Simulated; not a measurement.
## antiCdI2-structured Pa₂Te

Method: PBEsol, scalar-relativistic; collinear spin; PAW, 420 eV, Γ-centred 12×12×4 mesh, 0.05 eV Gaussian smearing; PAW files: the program's generated set soft_2.

```
Pa Te
1.0
     3.25142    0.00000    0.00000
    -1.62571    2.81581    0.00000
     0.00000    0.00000    8.06145
Pa Te
2 1
Direct
  0.33333 0.66667 0.32475
  0.66667 0.33333 0.67525
  0.00000 0.00000 0.00000
```

The cell came from substitution into a structure type; whether the compound takes it is for experiment to say.

Magnetic state: non-magnetic, site spin moments none.

The cell is relaxed to zero pressure at this level.

Path: Γ–M–K–Γ–A–L–H–A | L–M | H–K, with Γ = (0.000, 0.000, 0.000), M = (0.500, 0.000, 0.000), K = (0.333, 0.333, 0.000), A = (0.000, 0.000, 0.500), L = (0.500, 0.000, 0.500), H = (0.333, 0.333, 0.500) in reciprocal vectors of the calculation's cell.

Bands as a text map, energy in eV from the Fermi level (dashes), each leg drawn with the same width, + spin up, o spin down, # both:
```
  4.86 |  ###   # #  ###   #         #  #       #      ##            ######
  4.57 |   # ##         # #           #             # #                    
  4.29 |    ####   #     #            ##               #        ###        
  4.00 |  #               ##         # #             # ##      #           
  3.71 |  #     #   #    #      ##### # #          # #   #    ##           
  3.43 |##  ######     #    ####     ##        #### ### #     #  #####     
  3.14 | # ##    ##  #  #   #          # #    #       # #    #  #     ###  
  2.86 | ###      ###### ####        #  # #  #     #   #    #  #       ####
  2.57 |# #         #   #### ######################  ## #### ##    ####    
  2.29 |####       ### ## ######  #####  ########  #### #####              
  2.00 |################### ############# ########### #####################
  1.71 |## #######  ## ## ######    ############## ################    ##  
  1.43 |################################# ########  ###############  ######
  1.14 |#############   #############################################      
  0.86 |####################################### ###########################
  0.57 |#####     ######  ################# #########   ## #####   ########
  0.29 |######       ###### ########## ### #     ####  ####        ########
  0.00 |-#-#######--##-#-####--------####-########-###-##-#########--------
 -0.29 |## # ###  ###   ###  ####     ######   #### ####  ###########      
 -0.57 |# ### ##   #    ## ###########    ######## ###  ########### ##     
 -0.86 | #        # #  # ####        ###  #    ##   #####   #         ##   
 -1.14 |  ##    ## ### #  #            ###  #       ####     #         ### 
 -1.43 |    #####     # ####         ## #     ##       ##     # ###     ###
 -1.71 |      #  ##  # #   #      ###        #        ## #     #           
 -2.00 |  #    ### ##    #       #    ## #   ##               #####        
 -2.29 | # #      #        ##  ##       # # #               ##             
 -2.57 |# ###     #          ##        # # # ##      ## # ##               
 -2.86 |     #   #        #          #    ###             ####             
        Γ      M      K      Γ      A      L      H      AL       MH      K
```

(1) By these bands, is it a metal or an insulator, and if it has a gap, where are the band edges on this path?

Answer:

(1) A metal: bands cross the Fermi level.

Cost: 46 s on 4 threads of Arm Neoverse N1, with other jobs on the host, peak memory 1 GiB.

Scalar-relativistic only: spin–orbit splittings of the heavy atoms' levels are missing. The run wasn't fully tested for a lower electronic state. The starting moments died out; a magnetic state reached from other starts isn't excluded.
